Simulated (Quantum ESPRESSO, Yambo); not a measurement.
## Quasiparticle gap of ZnO

```cif
data_OZn
_chemical_formula_sum 'O1 Zn1'
_space_group_name_H-M_alt 'P 1'
_space_group_IT_number 1
_cell_length_a 3.21250
_cell_length_b 3.21250
_cell_length_c 3.21250
_cell_angle_alpha 60.000
_cell_angle_beta 60.000
_cell_angle_gamma 60.000
loop_
_space_group_symop_operation_xyz
  'x, y, z'
loop_
_atom_site_label
_atom_site_type_symbol
_atom_site_fract_x
_atom_site_fract_y
_atom_site_fract_z
_atom_site_occupancy
O1 O 0.25000 0.25000 0.25000 1
Zn1 Zn 0.00000 0.00000 0.00000 1
```

Cell and atoms were relaxed with PBEsol from Materials Project entry mp-1986, within its symmetry.

Starting point: norm-conserving PBEsol (Quantum ESPRESSO, 84 Ry, no spin-orbit coupling). G0W0 in Yambo: 6×6×6 Γ-centred k mesh, bands 5 to 61 and a 10 Ry block in the screening, 61 bands in G with the Bruneval-Gonze terminator, plasmon pole fitted at 27.2 eV.

PBEsol gap along the band path: 0.67 eV
PBEsol gap between the mesh's edge points (Γ → Γ): 0.67 eV
G0W0 gap between the same points: 1.92 eV

```json
[
 {"k point": "Γ", "band": "VB", "E PBEsol (eV)": "0.00", "E QP (eV)": "-0.89", "shift (eV)": "-0.89", "Z": "0.78"},
 {"k point": "Γ", "band": "CB", "E PBEsol (eV)": "0.67", "E QP (eV)": "1.03", "shift (eV)": "0.37", "Z": "0.83"},
 {"k point": "L", "band": "VB", "E PBEsol (eV)": "-0.82", "E QP (eV)": "-1.80", "shift (eV)": "-0.98", "Z": "0.78"},
 {"k point": "L", "band": "CB", "E PBEsol (eV)": "5.49", "E QP (eV)": "6.23", "shift (eV)": "0.74", "Z": "0.83"}
]
```

Energies count from the PBEsol valence-band maximum.

Nearest settings tried, and what they do to the gap: 48 bands in W, 48 bands in G: +33 meV; 8 Ry block (65 vectors against 89): -46 meV; 8×8×8 mesh: +68 meV. So the settings aren't converged at that level. Oxides, nitrides and fluorides with a shallow 3d shell are known to need far more bands and larger blocks.

This is not the ordinary phase of the substance.
